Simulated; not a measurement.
MgO (NiAs type, space group No. 194) at seven volumes, the unnamed program at the HSE06 level (PAW), shape and atoms relaxed at each. One row is withheld.

```
V (Å³/atom)  P (GPa)  gap on the k-mesh (eV)
-----------  -------  ----------------------
8.555          18.51                    7.24
8.837          11.37                    6.88
9.119           5.24                    6.54
9.401           0.00                    6.22
9.683              ?                       ?
9.965          -8.38                    5.64
10.247        -11.70                    5.38
```

**Question.** Fit the shown pressures and predict the withheld one.

**Answer.** P = (3/2)B₀(x^(7/2) − x^(5/2))[1 + (3/4)(B′ − 4)(x − 1)] with x = (V₀/V)^(2/3). Least squares on the six rows gives V₀ = 9.401 Å³/atom, B₀ = 162 GPa, B′ = 4.09. At V = 9.683, x = 0.9805 and P = -4.51 GPa. The run itself gave -4.51 GPa.

**Question.** Do the same for the gap.

**Answer.** A parabola in y = ln(V/V₀) gives E_g = 6.22 + (-10.3)y + (6)y² eV; at y = 0.0296 that is 5.92 eV. The run gave 5.93 eV.

Space group P6_3/mmc (NiAs type). A made-up cell: these elements were put on the sites of a structure type; the Crystallography Open Database copy checked does not list it. It is not the phase usual at ambient conditions (space group No. 225). Symmetry was held in the HSE06 relaxation; whether a distortion lowers the energy is not shown.

Potentials: the later of the program's two PAW sets.
